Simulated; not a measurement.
Input:

BeS:
```cif
data_Be2S2
_chemical_formula_sum 'Be2 S2'
_space_group_name_H-M_alt 'P 1'
_space_group_IT_number 1
_cell_length_a 3.41151
_cell_length_b 3.41151
_cell_length_c 5.62446
_cell_angle_alpha 90.000
_cell_angle_beta 90.000
_cell_angle_gamma 120.000
loop_
_space_group_symop_operation_xyz
  'x, y, z'
loop_
_atom_site_label
_atom_site_type_symbol
_atom_site_fract_x
_atom_site_fract_y
_atom_site_fract_z
_atom_site_occupancy
Be1 Be 0.33333 0.66667 0.99946 1
S1 S 0.66667 0.33333 0.12554 1
Be2 Be 0.66667 0.33333 0.49946 1
S2 S 0.33333 0.66667 0.62554 1
```

This is the PBEsol-relaxed structure.

Problem. All from DFT-PBEsol with PAW potentials, unless another level is named. Estimate the electronic dielectric constant ε∞ (DFPT).

Solution. 5.36 (xx = yy), 5.48 (zz).

Problem. Predict the largest static χ(2) component.

Solution. 7.5 pm/V in magnitude (zzz).

Problem. Next, the Born charges (a third of the trace)?

Solution. Be +1.56, S -1.56 e.

Space group P6_3mc (wurtzite). The start of the workflow was typed in or built on a structure type; neither database checked (COD, Materials Project) lists it. COD files the formula under space group No. 216, so this cell is another polymorph or a model. Its standing as an ambient phase is unchecked. Symmetry was held in the PBEsol relaxation; phonons on a q-mesh show no instability.

Potentials: the earlier of the program's two PAW sets. The files were generated under PBE; for other functionals the program regenerates the frozen cores, and for LDA and PBEsol the local potential too.
